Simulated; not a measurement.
Consider the following.

BeS:
```cif
data_Be3S3
_chemical_formula_sum 'Be3 S3'
_space_group_name_H-M_alt 'P6422'
_space_group_IT_number 181
_space_group_name_Hall 'P 64 2 (0 0 2)'
_cell_length_a 3.45011
_cell_length_b 3.45011
_cell_length_c 7.83212
_cell_angle_alpha 90.000
_cell_angle_beta 90.000
_cell_angle_gamma 120.000
loop_
_atom_site_label
_atom_site_type_symbol
_atom_site_symmetry_multiplicity
_atom_site_Wyckoff_symbol
_atom_site_fract_x
_atom_site_fract_y
_atom_site_fract_z
_atom_site_occupancy
Be1 Be 3 c 0.50000 0.00000 0.00000 1
S1 S 3 d 0.50000 0.00000 0.50000 1
```

This is the r²SCAN-relaxed structure.

Q: All from r²SCAN (plane waves, PAW), unless another level is named. Estimate the Bader charges.

A: Be +1.68, S -1.68 e.

Space group P6_422. The start of the workflow was typed in or built on a structure type; neither database checked (COD, Materials Project) lists it. COD files the formula under space group No. 216, so this cell is another polymorph or a model. Whether it is the stable phase at ambient conditions was not checked. The r²SCAN relaxation kept the symmetry of its start; its stability against distortions is not shown here.

Potentials: the later of the program's two PAW sets.
